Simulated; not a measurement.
Method: DFT PBE, scalar-relativistic, plane waves, PAW. All cells share a 420 eV cutoff and Γ-centred k meshes spaced about 0.3 Å⁻¹ or finer (0.25 for metals, 2π included). Collinear spin where magnetic atoms keep a moment.

A search for CaTiOs2Br2 relaxed 20 candidates briefly (structure types from databases with the species swapped and random cells on Wyckoff sites, of up to 6 atoms) and refined the best few, then tested the leader with phonons.

Energies over the elements count from the elements' standard structures at the same level, with no fitted energy shifts. The references include crystalline Br.

Task: What did the search find?

Result: Space group P4mm (No. 99), tetragonal, a = 3.627 Å, c = 11.474 Å. Ca has 4 Br at 2.96 Å, 4 Os at 3.17 Å and 4 Ca at 3.63 Å; Ti has 4 Os at 2.60 Å and 4 Br at 2.99 Å; Os is surrounded by 4 Os at 2.56 Å, 2 Ti at 2.60 Å, 2 Ca at 3.17 Å, 4 Os at 3.63 Å and 2 Br at 3.85 Å; Br on its first site is surrounded by 4 Ca at 2.96 Å and 4 Br at 3.63 Å; around Br on its second site lie 4 Ti at 2.99 Å, 4 Br at 3.63 Å and 4 Os at 3.85 Å. It came from a cell built on the sites of a database cell of LaGdBr2O2 (P4mm). The next of the refined candidates lies 323 meV/atom higher. Its energy over the elements is −0.48 eV/atom, and it has no gap on the mesh, with no moments. It still has imaginary phonons, to 100i cm⁻¹, so a distorted form should lie lower (phonons of metals hang on the k mesh).

```cif
data_structure
_symmetry_space_group_name_H-M 'P4mm'
_symmetry_Int_Tables_number 99
_cell_length_a 3.6272
_cell_length_b 3.6272
_cell_length_c 11.4744
_cell_angle_alpha 90.000
_cell_angle_beta 90.000
_cell_angle_gamma 90.000
_cell_volume 150.96
loop_
_atom_site_label
_atom_site_type_symbol
_atom_site_symmetry_multiplicity
_atom_site_Wyckoff_symbol
_atom_site_fract_x
_atom_site_fract_y
_atom_site_fract_z
_atom_site_occupancy
Ca1 Ca 1 a 0.00000 0.00000 0.79405 1
Ti1 Ti 1 b 0.50000 0.50000 0.18315 1
Os1 Os 2 c 0.50000 0.00000 0.02059 1
Br1 Br 1 b 0.50000 0.50000 0.66509 1
Br2 Br 1 a 0.00000 0.00000 0.31653 1
```

No dispersion correction is applied, so the spacing and binding between layers, chains or molecules are poorly described. Spin–orbit coupling, which can matter for Os, is left out. The reference form of Br is held partly by dispersion forces, which this level lacks. The runs of the search kept here took about 370 CPU minutes on Intel(R) Xeon(R) Processor @ 2.50GHz (Skylake/Cascade Lake), a shared host. Some candidate types were left out of the draw beforehand, so a known form may be missing.
